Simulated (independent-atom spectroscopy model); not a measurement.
# X-ray reflectivity of Cr / SrTiO₃

Calculated: specular X-ray reflectivity by Parratt recursion with Névot-Croce roughness and Henke factors; no beam divergence or background; θ is the grazing angle of incidence, not 2θ. Photon energy 6930.3 eV; layers from the top.

```tsv
layer	density (g/cm³)	thickness (nm)	roughness of its top (nm)
Cr	6.77	17.5	0.3
SrTiO₃	5.12	substrate	0.55
```

(θ (°), log₁₀ R): (0.100, -0.03), (0.150, -0.05), (0.200, -0.06), (0.250, -0.09), (0.300, -0.12), (0.350, -0.18), (0.400, -0.34), (0.450, -0.69), (0.500, -1.24), (0.550, -1.42), (0.600, -1.48), (0.650, -1.72), (0.700, -2.08), (0.750, -2.24), (0.800, -2.19), (0.850, -2.24), (0.900, -2.43), (0.950, -2.71), (1.000, -2.85), (1.050, -2.79), (1.100, -2.78), (1.150, -2.89), (1.200, -3.12), (1.250, -3.31), (1.300, -3.30), (1.350, -3.23), (1.400, -3.27), (1.450, -3.42), (1.500, -3.63), (1.550, -3.72), (1.600, -3.67), (1.650, -3.63), (1.700, -3.70), (1.750, -3.86), (1.800, -4.03), (1.850, -4.06), (1.900, -4.00), (1.950, -4.00), (2.000, -4.09), (2.050, -4.24)

The reflectivity stays below one half from 0.4° on. Away from its ends the grid shows 5 minima deeper than 0.02 in log₁₀ R, and log₁₀ R is -4.2 at 2.05°.
